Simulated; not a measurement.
LaSi₂:
```xyz
6
Lattice="-2.1709 2.1709 6.9255 2.1709 -2.1709 6.9255 2.1709 2.1709 -6.9255" Properties=species:S:1:pos:R:3 pbc="T T T"
La     0.0000     0.0000     6.9255
La     2.1709     0.0000     3.4627
Si     0.0000     2.1709     4.6403
Si     0.0000     0.0000     1.1776
Si     0.0000     0.0000    12.6734
Si     0.0000     2.1709     2.2852
```

Relaxed with PBE. Special points in fractions of this cell's reciprocal vectors: Γ (0.000, 0.000, 0.000); X (0.000, 0.000, 0.500); P (0.250, 0.250, 0.250); N (0.000, 0.500, 0.000); M (0.500, 0.500, -0.500); S (0.275, 0.725, -0.275); S0 (-0.275, 0.275, 0.275); R (-0.049, 0.049, 0.500); G (0.500, 0.500, -0.049).

Task: List the band energies nearest the Fermi level at these points for DFT-PBE with PAW potentials.

Result: In eV from the Fermi level; about four levels below and three above (degenerate sets whole), none deeper than 8.9 eV; points with the same levels are listed once.

| k | below | above |
|---|---|---|
| Γ | -2.31 -2.31 -1.01 -0.71 | 0.11 0.69 1.17 1.17 |
| X | -2.76 -2.76 -1.86 -1.86 | 0.75 0.75 1.74 1.74 |
| P | -2.76 -2.76 -1.84 -1.84 | 0.62 0.62 1.89 1.89 |
| N | -1.49 -1.03 -0.96 -0.75 | 0.66 1.22 1.75 |
| M | -2.40 -2.40 -2.30 -2.30 | 0.25 0.25 0.97 0.97 |
| S | -2.36 -1.95 -1.42 -0.94 | 0.25 0.90 1.35 |
| R | -2.74 -2.74 -1.89 -1.89 | 0.71 0.71 1.74 1.74 |

Space group I4_1/amd. The workflow started from a Materials Project entry (that database holds measured and hypothetical structures alike); the Crystallography Open Database files this formula in space group No. 141, but the cells were not matched. Its standing as an ambient phase is unchecked. Symmetry was held in the PBE relaxation; its stability against distortions is not shown here. Spin–orbit coupling is left out wherever it is not named.

Potentials: the earlier of the program's two PAW sets.
